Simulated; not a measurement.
SnSe:
```
SnSe
1.0
    0.00000     3.36365     3.36365
    3.36365     0.00000     3.36365
    3.36365     3.36365     0.00000
Se Sn
1 1
Cartesian
  1.68183   1.68183   1.68183
  0.00000   0.00000   0.00000
```

Relaxed with r²SCAN.

### Question
Map the electron localisation function on the plane through (0.250, 0.250, 0.250) spanned by u = [1, 0, 0] and v = [-1, 1, 1] in lattice vectors, from r²SCAN in a plane-wave PAW code.

### Answer
x is the fraction of u, y of v (the angle between them is 90°; rows are the nearest grid lines); atoms in the plane: Se at (0.00, 0.00), Sn at (0.50, 0.75).
```
|0148999742112112479998410|
|1258998643233323468998521|
|8899997543444443457999988|
|9999975433444443345799999|
|9987644333100013334467899|
|8765433332000002333345678|
|3322234431000001344322233|
|1111244442000002444421111|
|0001245444322234445421000|
|0000134544444444454310000|
|0000012344444444432100000|
|0000001122333332211000000|
|0000000000001000000000000|
|0000000000000000000000000|
|0000000000000000000000000|
|0000000000000000000000000|
|1111000000000000000001111|
|3322110000000000000112233|
|8776643210000000123466778|
|9998765320000000235678999|
|9999998642000002468999999|
|8899998742000002478999988|
|1258999742111112479998521|
|0148999742112112479998410|
```
Scale: ten equal steps from 0.001 (start of '0') to 0.796 (end of '9'), in the order '0123456789'; x runs from 0.000 to 1.00, y from 0.000 (bottom) to 1.00 (top).

The density is the valence pseudo-density with augmentation charge, so density and ELF within about 1 Å of a nucleus are not all-electron values.

Space group F-43m (zinc blende). The start of the workflow was typed in or built on a structure type; neither database checked (COD, Materials Project) lists it. It is not the phase usual at ambient conditions (space group No. 62). Symmetry was held in the r²SCAN relaxation. At this level the phase is mechanically unstable. Spin–orbit coupling is left out wherever it is not named.

Potentials: the earlier of the program's two PAW sets. The files were generated under PBE; for other functionals the program regenerates the frozen cores, and for LDA and PBEsol the local potential too.
